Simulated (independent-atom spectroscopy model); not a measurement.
Calculated thin-foil intensities (RBEB ionisation, xraylib yields and rates) for an ideal detector. Only a fixed set of main lines is modelled (Kα, Kβ; from Sc Lℓ, Lη, Lα, Lβ1-4,6,15, Lγ1-3; from Gd Mα and Mβ, which are rough), and Siegbahn partners within 80 eV are merged at their weighted mean. Lines under 0.5 % are left out. Conditions: 120 keV beam, spectrum up to 20 keV.

Q: Every element of the compound shows at least one peak. Which elements are present, and in what ratio?

```csv
energy (keV),relative intensity
0.556,3.1
0.568,0.90
0.615,8.5
0.628,2.3
0.637,23.2
0.648,7.2
0.705,79.8
0.718,22.8
0.720,1.4
0.792,4.5
5.895,34.0
6.400,100.0
6.490,4.5
7.058,13.4
```

In this model the signal per atom, relative to the largest, is 1.00 for the peak at 5.895, 0.982 for the peak at 6.400.

A: MnFe₃. Assignments: 0.556 Mn Lℓ, 0.568 Mn Lη, 0.615 Fe Lℓ, 0.628 Fe Lη, 0.637 Mn Lα1,2, 0.648 Mn Lβ1, 0.705 Fe Lα1,2, 0.718 Fe Lβ1, 0.720 Mn Lβ3,4, 0.792 Fe Lβ3,4, 5.895 Mn Kα1,2, 6.400 Fe Kα1,2, 6.490 Mn Kβ1,3, 7.058 Fe Kβ1,3. Intensity over signal per atom gives Mn 34.0/1.00 ≈ 34, Fe 100.0/0.982 ≈ 100, in the ratio 1 : 3.
